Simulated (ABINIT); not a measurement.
ABINIT input for Ti, PBE with JTH PAW datasets:

```
pp_dirpath "./pseudo"
pseudos "Ti.GGA_PBE-JTH.xml"

acell 3*1.0 angstrom
rprim
    4.567369805801     0.000000000000     0.000000000000
   -2.283684902901     3.955458280302     0.000000000000
    0.000000000000     0.000000000000     2.826240000000
ntypat 1
znucl 22
natom 3
typat 1 1 1
xred
    0.000000000000     0.000000000000     0.000000000000
    0.333333333333     0.666666666667     0.500000000000
    0.666666666667     0.333333333333     0.500000000000
tolsym 1e-5
chksymtnons 0
chkprim 0

ecut 20
pawecutdg 40
pawovlp 20
ngkpt 10 10 14
nshiftk 1
shiftk 0 0 0
nband 23
occopt 3
tsmear 0.003
tolvrs 1e-10
nstep 90

nucefg 2
quadmom 0.302
nucfc 1
prtwf 0
prtden 0
prteig 0
prtebands 0
prtgsr 0
```

The geometry is a computed Materials Project entry, not a measured one. It is Ti in P6/mmm; whether this form has been observed was not checked. Stability against distortions was not tested. The run has no spin polarisation.

Each row changes or adds one setting. The quadmom values are sizes without sign and don't touch the SCF cycle. The limit is 90 steps. Cost ratios are rough, from a shared machine.  The run is metallic or nearly gapless at this level (smeared occupations).

### Question
Which of these changes costs the most SCF steps: diemac = 1000; diemac = 4; diemac = 40; diemix = 0.4; iscf = 2; iscf = 7; npulayit = 2; wfoptalg = 14?

### Answer
iscf = 2, with 90 steps against 19 and no convergence.

```
setting typed    SCF steps  k-points  converged  rough cost ratio
---------------  ---------  --------  ---------  ----------------
as in the input         19       112        yes           about 1
diemac = 1000           19       112        yes           about 1
diemac = 4              18       112        yes           about 1
diemac = 40             19       112        yes           about 1
diemix = 0.4            16       112        yes           about 1
iscf = 2                90       112         no                 4
iscf = 7                18       112        yes           about 1
npulayit = 2            19       112        yes           about 1
wfoptalg = 14           12       112        yes           about 1
```
